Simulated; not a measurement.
ZrGeTe:
```
ZrGeTe
1.0
    3.88744     0.00000     0.00000
    0.00000     3.88744     0.00000
    0.00000     0.00000     8.75186
Ge Te Zr
2 2 2
Direct
  0.00000   0.00000   0.00000
  0.50000   0.50000   0.00000
  0.00000   0.50000   0.62356
  0.50000   0.00000   0.37644
  0.00000   0.50000   0.24564
  0.50000   0.00000   0.75436
```

Relaxed with PBE. Special points in fractions of this cell's reciprocal vectors: Γ (0.000, 0.000, 0.000); X (0.000, 0.500, 0.000); M (0.500, 0.500, 0.000); Z (0.000, 0.000, 0.500); R (0.000, 0.500, 0.500); A (0.500, 0.500, 0.500).

Question: List the band energies nearest the Fermi level at these points for plane-wave PAW PBE.

Answer: In eV from the Fermi level; about four levels below and three above (degenerate sets whole), none deeper than 8.9 eV; points with the same levels are listed once.

| k | below | above |
|---|---|---|
| Γ | -1.08 -1.08 -0.19 -0.14 0.00 | 1.07 1.15 1.51 1.51 |
| X | -1.68 -1.68 -0.60 -0.60 | 0.46 0.46 1.88 1.88 |
| M | -3.33 -3.33 -1.92 -1.92 | 2.35 2.35 2.44 2.44 |
| Z | -2.10 -1.91 -0.92 -0.92 | 0.10 0.35 1.11 |
| R | -1.17 -1.17 -0.36 -0.36 | 0.78 0.78 1.76 1.76 |
| A | -2.79 -2.79 -1.92 -1.92 | 1.30 1.30 2.35 2.35 |

Space group P4/nmm. The workflow started from an entry of the Crystallography Open Database (COD). Whether it is the stable phase at ambient conditions was not checked. The cell was relaxed with PBE under the symmetry of its start; its stability against distortions is not shown here. The run is not spin-polarised. Scalar-relativistic: spin–orbit coupling is off unless named, which matters more the heavier the elements.

Potentials: the later of the program's two PAW sets.
